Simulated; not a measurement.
**Relaxing PdBr**

All numbers below come from DFT PBE, scalar-relativistic, plane waves, PAW. Settings: 420 eV cutoff, 12×12×12 k-mesh, Gaussian smearing of 0.10 eV, no spin polarisation.

What was changed in AgBr: Ag → Pd on all its sites, cell and atoms relaxed.

A cell with an odd number of electrons and no spin polarisation is a metal by construction and may be lower with spin.

Command:

```bash
dft run input.yaml --threads 2 --pin off --max-ram 5120MiB --backend cpu --events-out ev --progress --plain --runs-dir out
```

Input:

```yaml
crystal:
  lattice:
    - [0.0, 3.1078081962, 3.1078081962]
    - [3.1078081962, 0.0, 3.1078081962]
    - [3.1078081962, 3.1078081962, 0.0]
  atoms:
    - { symbol: Pd, position: [0.0, 0.0, 0.0] }
    - { symbol: Br, position: [0.75, 0.75, 0.75] }
basis:
  ecutwfc: 420
kpoints:
  mp_grid: { grid: [12, 12, 12] }
hamiltonian:
  xc: pbe
scf:
  occupations: { method: gaussian, width: 0.1 }
output:
  forces: true
  stress: true
  eigenvalues: true
relax:
  adjacent_minimum: "off"
  f_tol: 0.01
  max_steps: 60
  cell: { stress_tol: 0.1 }
```

F is the free energy. Steps run on the plane waves of an earlier cell, but the last one, and at times one on the way, on a freshly chosen basis, so a repeated geometry can differ a little in energy.

Steps:

| step | F − F(1) (eV) | largest force component (eV/Å) | V (Å³/atom) | P (GPa) |
| --- | --- | --- | --- | --- |
| 1 | 0.0000 | 0.000 | 30.017 | -4.26 |
| 2 | -0.1188 | 0.000 | 26.337 | -0.23 |
| 3 | -0.1190 | 0.000 | 26.154 | 0.09 |
| 4 | -0.1172 | 0.000 | 26.154 | 0.11 |
| 5 | -0.1172 | 0.000 | 26.216 | 0.00 |
| 6 | -0.1172 | 0.000 | 26.216 | 0.00 |

Relaxed structure:

```cif
data_structure
_symmetry_space_group_name_H-M 'P 1'
_symmetry_Int_Tables_number 1
_cell_length_a 4.2012
_cell_length_b 4.2012
_cell_length_c 4.2012
_cell_angle_alpha 60.000
_cell_angle_beta 60.000
_cell_angle_gamma 60.000
_cell_volume 52.43
loop_
_atom_site_label
_atom_site_type_symbol
_atom_site_fract_x
_atom_site_fract_y
_atom_site_fract_z
_atom_site_occupancy
Pd1 Pd 0.00000 0.00000 0.00000 1
Br1 Br 0.75000 0.75000 0.75000 1
```

The structure is cubic, space group F-43m (No. 216). The conventional cell has a = 5.941 Å, b = 5.941 Å, c = 5.941 Å, α = 90.00°, β = 90.00°, γ = 90.00°. Pd (site symmetry -43m) has 4 Br at 2.57 Å as nearest neighbours. Br (site symmetry -43m) is surrounded by 4 Pd at 2.57 Å.

The run converged. Time: 18 s on 2 threads of Arm Neoverse V2 (shared host), peak memory 0.39 GiB.